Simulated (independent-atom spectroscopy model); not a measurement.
**Ion backscattering of Sm₂Cr₂C₃**

Material: Sm₂Cr₂C₃, density 7.435 g/cm³ (from a DFT-relaxed cell). Calculated for a thin film: kinematic factor at the mean atomic weight, Rutherford cross section in the laboratory frame with L'Ecuyer screening, area = atoms × cross section. Energy loss, isotope splitting and nuclear resonances are left out, resolution is ideal, and atoms about as light as the ion give no peak.

Input settings:

```yaml
task: "rbs"
elements: ["Sm", "Cr", "C"]
counts: [2, 2, 3]
density: 7.435   # g/cm^3
ion: "Li"
ion_energy: 3.0   # MeV
scattering_angle: 170   # deg
```

Conditions: 3 MeV ⁷Li ions, scattering angle 170°.

| energy (keV) | assignment | relative intensity | kinematic factor | cross section (b/sr) |
| --- | --- | --- | --- | --- |
| 210 | C | 0.63 | 0.0702 | 0.0208 |
| 1750 | Cr | 14.6 | 0.5834 | 0.728 |
| 2492 | Sm | 100.0 | 0.8308 | 4.97 |

**Question.** How do the shares of the listed intensity compare with the atomic fractions?

**Answer.** Sm: 86.8 % of the intensity, 28.6 % of the atoms; Cr: 12.7 % of the intensity, 28.6 % of the atoms; C: 0.5 % of the intensity, 42.9 % of the atoms. The Rutherford cross section grows roughly as Z².
